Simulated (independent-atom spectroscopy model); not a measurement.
## X-ray reflectivity of CoSi₂ / Si

Calculated: specular X-ray reflectivity by Parratt recursion with Névot-Croce roughness and Henke factors; no beam divergence or background; θ is the grazing angle of incidence, not 2θ. Photon energy 8047.8 eV; layers from the top.

```csv
layer,density (g/cm³),thickness (nm),roughness of its top (nm)
CoSi₂,4.93,8.06,0.38
Si,2.33,substrate,0.32
```

(θ (°), log₁₀ R): (0.100, -0.02), (0.150, -0.04), (0.200, -0.07), (0.250, -0.26), (0.300, -0.47), (0.350, -0.71), (0.400, -0.98), (0.450, -1.30), (0.500, -1.69), (0.550, -2.16), (0.600, -2.71), (0.650, -2.97), (0.700, -2.80), (0.750, -2.66), (0.800, -2.61), (0.850, -2.65), (0.900, -2.76), (0.950, -2.93), (1.000, -3.17), (1.050, -3.51), (1.100, -3.94), (1.150, -4.21), (1.200, -4.03), (1.250, -3.81), (1.300, -3.69), (1.350, -3.65), (1.400, -3.68), (1.450, -3.78), (1.500, -3.96), (1.550, -4.21), (1.600, -4.56), (1.650, -5.00), (1.700, -5.11), (1.750, -4.82), (1.800, -4.59), (1.850, -4.47), (1.900, -4.44), (1.950, -4.48), (2.000, -4.58), (2.050, -4.76)

The reflectivity stays below one half from 0.3° on. Away from its ends the grid shows 3 minima deeper than 0.02 in log₁₀ R, and log₁₀ R is -4.8 at 2.05°.
